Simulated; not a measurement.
Crystals of one structure type (rock salt) and one family of elements, relaxed and computed with PBEsol in a plane-wave PAW code.

```csv
crystal,gap (eV),electron conductivity mass (mₑ)
KI,3.87,0.32
NaBr,4.07,0.31
RbBr,4.22,?
KBr,4.34,0.37
RbCl,4.90,0.42
KF,6.15,0.54
LiCl,6.35,0.46
```

Question: Fit a straight line to ln m* against ln E_g and predict the withheld value.

Answer: Least squares on the 6 shown rows: ln m* = 0.96 × ln E_g + (-2.444), with a scatter of 7 %. For RbBr this gives 0.35. The run itself gave 0.36, within the scatter.

All cells were relaxed under the symmetry of their starts (and spin orders); stability against distortions was not tested throughout. Spin–orbit coupling is left out wherever it is not named.

Potentials: the later of the program's two PAW sets.
